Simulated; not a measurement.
The relaxed structure here is a generated cell of AlFe: the first start was made by a random draw of sites in a space group, and the end was not matched to a known phase here, so it may be hypothetical. Known forms of AlFe include space group No. 221.

One stationary structure of AlFe. Space group P2/m (No. 10). Method: PBEsol (plane waves to 420 eV, PAW, scalar-relativistic).

```cif
data_Al3Fe3
_chemical_formula_sum 'Al3 Fe3'
_space_group_name_H-M_alt 'P2/m'
_space_group_IT_number 10
_space_group_name_Hall '-P 2y'
_cell_length_a 3.93139
_cell_length_b 4.91192
_cell_length_c 4.54949
_cell_angle_alpha 90.000
_cell_angle_beta 113.197
_cell_angle_gamma 90.000
loop_
_atom_site_label
_atom_site_type_symbol
_atom_site_symmetry_multiplicity
_atom_site_Wyckoff_symbol
_atom_site_fract_x
_atom_site_fract_y
_atom_site_fract_z
_atom_site_occupancy
Al1 Al 2 k 0.00000 0.24120 0.50000 1
Al2 Al 1 e 0.50000 0.50000 0.00000 1
Fe1 Fe 2 m 0.35091 0.00000 0.18436 1
Fe2 Fe 1 h 0.50000 0.50000 0.50000 1
```

```json
{
  "volume_per_atom": "13.46 Å³",
  "band_gap": "zero (metallic)",
  "magnetic_moment": "net 0.80 μB/atom, ferromagnetic",
  "shortest_distances": "Al–Fe 2.27 Å; Al–Al 2.37 Å; Fe–Fe 2.40 Å",
  "k-mesh": "11×8×10"
}
```

Spin state reached: ferromagnetic (net 0.80 μB/atom), from parallel starting moments; other spin orders were not run from this start.

The run could not lose the symmetry of its start: the end is stationary, and may be a saddle point rather than a minimum.
